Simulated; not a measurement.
K₃Sb:
```xyz
4
Lattice="0.0000 4.2265 4.2265 4.2265 0.0000 4.2265 4.2265 4.2265 0.0000" Properties=species:S:1:pos:R:3 pbc="T T T"
K      4.2265     4.2265     4.2265
K      6.3397     6.3397     6.3397
K      2.1132     2.1132     2.1132
Sb     0.0000     0.0000     0.0000
```

Relaxed with r²SCAN. Special points in fractions of this cell's reciprocal vectors: Γ (0.000, 0.000, 0.000); X (0.500, 0.000, 0.500); U (0.625, 0.250, 0.625); K (0.375, 0.375, 0.750); L (0.500, 0.500, 0.500); W (0.500, 0.250, 0.750).

**Question.** List the band energies nearest the valence-band maximum at these points for r²SCAN with spin–orbit coupling (plane waves, PAW).

**Answer.** In eV from the valence-band maximum; about four levels below and three above (degenerate sets whole), none deeper than 8.9 eV; points with the same levels are listed once.

```
k                    below                          above
-  -----------------------  -----------------------------
Γ      0.00 0.00 0.00 0.00  1.20 1.20 3.10 3.10 3.10 3.10
X  -0.31 -0.31 -0.07 -0.07            1.82 1.82 2.45 2.45
U  -0.65 -0.65 -0.19 -0.19            2.22 2.22 3.13 3.13
L  -0.37 -0.37 -0.11 -0.11            2.89 2.89 3.74 3.74
W  -0.67 -0.67 -0.35 -0.35            2.28 2.28 3.66 3.66
```

Space group Fm-3m. The first step of the workflow began from a Materials Project structure, measured or hypothetical; the Crystallography Open Database files this formula in space group No. 225, but the cells were not matched. Whether it is the stable phase at ambient conditions was not checked. The r²SCAN relaxation kept the symmetry of its start; whether a distortion lowers the energy is not shown.

Potentials: the later of the program's two PAW sets.
